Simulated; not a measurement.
Q: SiMo3 (A15 (Cr3Si type), Pm-3n) is relaxed with r²SCAN (plane waves, PAW). What lattice parameters of the conventional cell result?

A: a = 4.883 Å.

Q: Is it a metal or does it have a gap at this level?

A: No gap at this level.

The r²SCAN relaxation kept the symmetry of its start; of distortions, only those at the zone centre were tested. No spin polarisation was allowed. Spin–orbit coupling is left out wherever it is not named.

Potentials: the later of the program's two PAW sets.
